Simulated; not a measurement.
Li$_{2}$Se:
```
Li2Se
1.0
    0.00000     2.99268     2.99268
    2.99268     0.00000     2.99268
    2.99268     2.99268     0.00000
Li Se
2 1
Direct
  0.25000   0.25000   0.25000
  0.75000   0.75000   0.75000
  0.00000   0.00000   0.00000
```

x, y and z are the axes in which the lattice vectors are written.

**Question.** Give the high-frequency dielectric tensor and the Born effective charge tensors of the independent atoms from DFPT, plane-wave PAW r²SCAN.

**Answer.** 
ε∞:
```
4.00  0.00  0.00
0.00  4.00  0.00
0.00  0.00  4.00
```
Z* of atom 1 (Li), rows: field, columns: displacement, in e:
```
0.96  0.00  0.00
0.00  0.96  0.00
0.00  0.00  0.96
```
Z* of atom 3 (Se), rows: field, columns: displacement, in e:
```
-1.92   0.00   0.00
 0.00  -1.92   0.00
 0.00   0.00  -1.92
```

Static charges for comparison (Bader): Li1 +0.88, Se3 -1.76 e. Born charges measure polarisation by displacement and can exceed these by far.

Space group Fm-3m (anti-fluorite). Symmetry was held in the r²SCAN relaxation. Scalar-relativistic: spin–orbit coupling is off unless named, which matters more the heavier the elements.

Potentials: the later of the program's two PAW sets.
